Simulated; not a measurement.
HfZrMo₄: what symmetry allows forces and stress to be

```
CELL_PARAMETERS angstrom
0.00000 3.91972 3.91972
3.91972 0.00000 3.91972
3.91972 3.91972 0.00000
ATOMIC_POSITIONS crystal
Zr 0.00000 0.00000 0.00000
Hf 0.75000 0.75000 0.75000
Mo 0.39834 0.39834 0.39834
Mo 0.80499 0.39834 0.39834
Mo 0.39834 0.39834 0.80499
Mo 0.39834 0.80499 0.39834
```

Level of theory: DFT PBE, scalar-relativistic, plane waves, PAW.

Plane waves to 420 eV, a k mesh through Γ of 8×8×8 on the computed 6-atom cell and Gaussian smearing (0.10 eV); no spin polarisation.

This distorted cell has space group F-43m, with 24 operations.

Without a calculation: in which directions can each atom feel a force?

A force must be left unchanged by every operation that keeps its atom in place, so it lies in the space that those operations leave fixed. Atoms that the group maps onto each other feel forces of one size.
```csv
atom,site symmetry,operations at the site,equivalent to atom,allowed force (Cartesian)
Zr1,-43m,24,1,none
Hf2,-43m,24,2,none
Mo3,.3m,6,3,"along (0.58, 0.58, 0.58)"
Mo4,.3m,6,3,"along (-0.58, 0.58, 0.58)"
Mo5,.3m,6,3,"along (0.58, 0.58, -0.58)"
Mo6,.3m,6,3,"along (-0.58, 0.58, -0.58)"
```

That leaves 1 independent force component of 18. A relaxation in this cell that keeps the symmetry moves the atoms in these directions alone.

And the stress tensor?

It must be invariant under the point group, which leaves 1 independent component: yz, xz, xy vanish; xx = yy, xx = zz, yy = zz.

Do the computed values obey this?

Yes. Forces (eV/Å):
```
Zr1  0.000  0.000  0.000
Hf2  0.000  0.000  0.000
Mo3 -6.206 -6.206 -6.206
Mo4 -6.206  6.206  6.206
Mo5  6.206  6.206 -6.206
Mo6  6.206 -6.206  6.206
```

Stress (GPa, compression positive, xx yy zz yz xz xy): 14.86 14.86 14.86 0.00 0.00 0.00. The program imposes the same operations on density, forces and stress, so this confirms the analysis and is no independent test of the calculation.

Spin–orbit coupling is left out, which can shift energies with elements as heavy as these.

Time and hardware: the PBE single point behind this (6 atoms in its input) needed 18 s of wall time on one thread (processor not recorded). The program was a development build.
